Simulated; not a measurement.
A relaxed structure of BaF$_{2}$ is spoiled in several ways and relaxed again each time (noise and exchanges are one random draw each; pressure is positive under compression). The numbers are results of PBEsol (plane waves to 420 eV, PAW, scalar-relativistic), not measurements.

Space group Fm-3m (No. 225); a = b = c = 6.1380 Å, α = β = γ = 90.00°

```csv
atom,site,symmetry,x,y,z
Ba,4a,m-3m,0.0000,0.0000,0.0000
F,8c,-43m,0.2500,0.2500,0.2500
```
(The calculation used a cell of 3 atoms; values per cell refer to that cell.)

### Question
One start gave a first pressure of +26.5 GPa, a largest first force of 4.19 eV/Å and released 0.63 eV/atom. Which change was it?
A) with every coordinate shifted by Gaussian noise of σ = 0.3 Å
B) with one F and one Ba atom exchanged in a cell of 6 atoms
C) deformed by the Cartesian strain tensor (xx, yy, zz, yz, xz, xy) = (-0.032, -0.097, 0.012, -0.048, 0.065, 0.134)

### Answer
C, deformed by the Cartesian strain tensor (xx, yy, zz, yz, xz, xy) = (-0.032, -0.097, 0.012, -0.048, 0.065, 0.134). All starts:

| change | first pressure (GPa) | largest first force (eV/Å) | released (eV/atom) | moves | outcome | final group | E − E(parent) (eV/atom) |
|---|---|---|---|---|---|---|---|
| with one F and one Ba atom exchanged in a cell of 6 atoms | – | – | 2.8 | 17 | trapped higher | R3m | +0.164 |
| with every coordinate shifted by Gaussian noise of σ = 0.3 Å | 11.0 | 4.59 | 0.50 | 5 | returns to the parent | Fm-3m | 0.000 |
| deformed by the Cartesian strain tensor (xx, yy, zz, yz, xz, xy) = (-0.032, -0.097, 0.012, -0.048, 0.065, 0.134) | 26.5 | 4.19 | 0.63 | 14 | returns to the parent | Fm-3m | 0.000 |

First-step values come from each run's starting, coarser k-mesh (7×7×7, 8×7×6). Each cell has its own k-point mesh; energy differences are given only to the digits this allows. No spin polarisation in the result.
